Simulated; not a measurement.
ScPd3N (anti-perovskite) was relaxed and computed twice (plane waves, PAW), once with PBE and once with PBEsol.

```
                                                         run 1                                                                         run 2
--------------------  ----------------------------------------  ----------------------------------------------------------------------------
cell                  a = b = c = 4.1439 Å, α = β = γ = 90.00°  a = 4.2034 Å, b = 4.2034 Å, c = 4.2034 Å, α = 90.00°, β = 90.00°, γ = 90.00°
ΔH_f (eV/atom)                                           -0.27                                                                         -0.20
B₀ by P(V) fit (GPa)                                       182                                                                           159
```

**Question.** Which run used which functional?

**Answer.** Run 1 is PBEsol, run 2 is PBE.

Typed or built starts, not in the databases checked: ScPd3N, anti-perovskite. All cells were relaxed under the symmetry of their starts (and spin orders); stability against distortions was not tested throughout. Named crystals with no word on spin ran without spin polarisation. Scalar-relativistic: spin–orbit coupling is off unless named, which matters more the heavier the elements.

Potentials: the earlier of the program's two PAW sets. The files were generated under PBE; for other functionals the program regenerates the frozen cores, and for LDA and PBEsol the local potential too.

The program is a plane-wave DFT code.

Formation energies count from the lowest solids of the elements computed at the same level, not from gases.
